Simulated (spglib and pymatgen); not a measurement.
```cif
data_C2Na2Pd
_chemical_formula_sum 'Na2 Pd1 C2'
_space_group_name_H-M_alt 'P-3m1'
_space_group_IT_number 164
_space_group_name_Hall '-P 3 2"'
_cell_length_a 4.51210
_cell_length_b 4.51210
_cell_length_c 5.28300
_cell_angle_alpha 90.000
_cell_angle_beta 90.000
_cell_angle_gamma 120.000
loop_
_atom_site_label
_atom_site_type_symbol
_atom_site_symmetry_multiplicity
_atom_site_Wyckoff_symbol
_atom_site_fract_x
_atom_site_fract_y
_atom_site_fract_z
_atom_site_occupancy
Na1 Na 2 d 0.66667 0.33333 0.27990 1
Pd1 Pd 1 a 0.00000 0.00000 0.00000 1
C1 C 2 c 0.00000 0.00000 0.37992 1
```

**Question.** Describe the stacking of atomic layers parallel to (012) and the surface mesh of an ideal cut.

**Answer.** Surface mesh 4.512 Å × 9.433 Å, angle 90.0°, area 42.56 Å². The stacking repeats (up to a lateral shift) every 2.188 Å. Layers (atoms within 0.1 Å grouped), per mesh:

```
layer  height (Å)  atoms  gap to next (Å)
-----  ----------  -----  ---------------
1            0.00      C             0.29
2            0.29     Na             0.23
3            0.53     Pd             0.23
4            0.76     Na             0.29
5            1.05      C             1.14
```

Coordinates from mp-4823 of the Materials Project (computed, not measured). Analysis: spglib and pymatgen, 0.01 Å.
